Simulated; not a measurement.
VN (rock salt) is sheared across one {100} plane: the third cell vector gains the shift, so faults repeat every 6.2 Å. The cut lies between planes 2.06 Å apart; the cell height is held.

```xyz
6
Lattice="2.9110 0.0000 0.0000 0.0000 2.9110 0.0000 1.4555 1.4555 6.1752" Properties=species:S:1:pos:R:3 pbc="T T T"
N      1.2129     1.2129     5.1460
N      1.2129     1.2129     1.0292
N      2.6684     2.6684     3.0876
V      2.6684     2.6684     5.1460
V      2.6684     2.6684     1.0292
V      1.2129     1.2129     3.0876
```

In-plane vectors a = (2.911, 0.000) Å, b = (0.000, 2.911) Å, area 8.47 Å². The shift is s times the vector a (length 2.911 Å), so s = 1 restores the start. The shift is rigid: no atom relaxes. γ = [E(shift) − E(0)] / area.

Method: PBE (plane waves to 420 eV, PAW, scalar-relativistic). k mesh 14×14×14 (Γ-centred), Fermi-Dirac smearing 0.05 eV. E is the zero-smearing estimate. With partly filled bands, the k mesh leaves noise in γ, roughly 0.02 J/m² as judged from a few cases. Faults lie only 6.2 Å apart, and holding the cell height and the atoms raises γ above its relaxed value. VN is run without spin polarisation. VN was relaxed with its symmetry unable to fall. γ is measured from zero shift. The last digit holds for this mesh only.

```csv
s,γ (J/m²)
0.000,0.00
0.083,0.09
0.167,0.37
0.250,0.93
0.333,withheld
0.417,2.38
0.500,2.64
0.583,2.38
0.667,withheld
0.750,0.93
0.833,0.37
0.917,0.09
```

Problem. Fit a Fourier form (three harmonics of 1 − cos and sin) to the given rows and predict γ at s = 0.333.

Solution. Least squares on the 10 given rows: γ = (1.323)·[1 − cos(2πs)] + (-0.196)·[1 − cos(4πs)], in J/m²; root-mean-square residual 0.007 J/m². At 0.333 the fit gives 1.69 J/m²; the calculation gives 1.72 J/m², so the interpolation is off by -0.03 (-1.7 %). 

(The slope of γ gives the shear force per area between the displaced halves; near zero shift its curvature is an elastic stiffness.)
